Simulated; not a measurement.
A starting guess for Si:

```xyz
12
Lattice="3.8400 0.0000 0.0000 -1.9200 3.3255 0.0000 0.0000 0.0000 18.8121" Properties=species:S:1:pos:R:3 pbc="T T T"
Si     0.0000     0.0000    12.9333
Si     0.0000     0.0000    15.2848
Si     0.0000     2.2170    16.0687
Si     0.0000     2.2170    18.4202
Si     1.9200     1.1085     0.3919
Si     1.9200     1.1085     2.7434
Si     0.0000     0.0000     3.5273
Si     0.0000     0.0000     5.8788
Si     1.9200     1.1085     6.6626
Si     1.9200     1.1085     9.0141
Si     0.0000     2.2170     9.7980
Si     0.0000     2.2170    12.1495
```

Q: What pressure and largest force component does plane-wave PAW r²SCAN find here?

A: 0.7 GPa and 0.14 eV/Å.

Q: Cell and atoms are relaxed under the start's symmetry. What changes?

A: The volume grows by 0.7 % and the energy changes by -1 meV/atom; space group P6_3/mmc. Structure at the end of this first relaxation, on a coarse k-mesh:
```xyz
12
Lattice="3.8443 0.0000 0.0000 -1.9221 3.3292 0.0000 0.0000 0.0000 18.9000" Properties=species:S:1:pos:R:3 pbc="T T T"
Si     0.0000     0.0000    12.9879
Si     0.0000     0.0000    15.3621
Si     0.0000     2.2195    16.1531
Si     0.0000     2.2195    18.5073
Si     1.9221     1.1097     0.3927
Si     1.9221     1.1097     2.7469
Si     0.0000     0.0000     3.5379
Si     0.0000     0.0000     5.9121
Si     1.9221     1.1097     6.7031
Si     1.9221     1.1097     9.0573
Si     0.0000     2.2195     9.8427
Si     0.0000     2.2195    12.1969
```

The start of the workflow was typed in or built on a structure type; the Crystallography Open Database copy checked does not list it. It is not the phase usual at ambient conditions (space group No. 227). The r²SCAN relaxation kept the symmetry of its start; its stability against distortions is not shown here.

Potentials: the later of the program's two PAW sets.
